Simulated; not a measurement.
# Is this MnIn₃ stable against decomposition?

Computed with DFT PBE, scalar-relativistic, plane waves, PAW. All cells share a 420 eV cutoff and Γ-centred k meshes spaced at most about 0.3 Å⁻¹ (about 0.25 or finer for metals, 2π included). Spin is collinear.

Formation energies are uncorrected and refer to the elements' standard structures at the same level.

These are static total energies at zero pressure. The magnetic state reached may not be the lowest.

The competitors are the elements and 1 reference phase of this chemical system (from databases or known types: MnIn3), relaxed at the same level; other known phases may be missing.

The candidate was reached from: random cell.

```cif
data_structure
_symmetry_space_group_name_H-M 'P6/mmm'
_symmetry_Int_Tables_number 191
_cell_length_a 6.0927
_cell_length_b 6.0927
_cell_length_c 3.0835
_cell_angle_alpha 90.000
_cell_angle_beta 90.000
_cell_angle_gamma 120.000
_cell_volume 99.13
loop_
_atom_site_label
_atom_site_type_symbol
_atom_site_symmetry_multiplicity
_atom_site_Wyckoff_symbol
_atom_site_fract_x
_atom_site_fract_y
_atom_site_fract_z
_atom_site_occupancy
Mn1 Mn 1 b 0.00000 0.00000 0.50000 1
In1 In 3 g 0.50000 0.50000 0.50000 1
```

Question: Into what would it decompose?

Answer: Its formation energy is 0.376 eV/atom. The lowest competing mixture at this composition is this:

```
phase  space group   source  share of atoms  ΔE_f (eV/atom)
   Mn            -  element          0.2500           0.000
   In            -  element          0.7500         -0.0017
```

The lowest database cell of In (-0.0017) lies slightly below the reference, hence the non-zero entry.

The mixture lies at -0.001 eV/atom, and the candidate lies 0.38 eV/atom above it. The candidate matches no cell in the subsets of the Crystallography Open Database and the Materials Project at hand. The margin is far too high for a likely synthesis. It carries parallel moments up to 4.0 μB.
